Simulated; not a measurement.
Problem. ScAs (rock salt, space group No. 225) is relaxed with PBEsol (plane waves, PAW). What lattice parameters of the conventional cell result?

Solution. a = 5.411 Å.

Problem. Is it a metal or does it have a gap at this level?

Solution. No gap at this level.

Space group Fm-3m (rock salt). The workflow started from an entry of the Crystallography Open Database (COD). Whether it is the stable phase at ambient conditions was not checked. The PBEsol relaxation kept the symmetry of its start; whether a distortion lowers the energy is not shown. No spin polarisation was allowed. Scalar-relativistic: spin–orbit coupling is off unless named, which matters more the heavier the elements.

Potentials: the later of the program's two PAW sets.
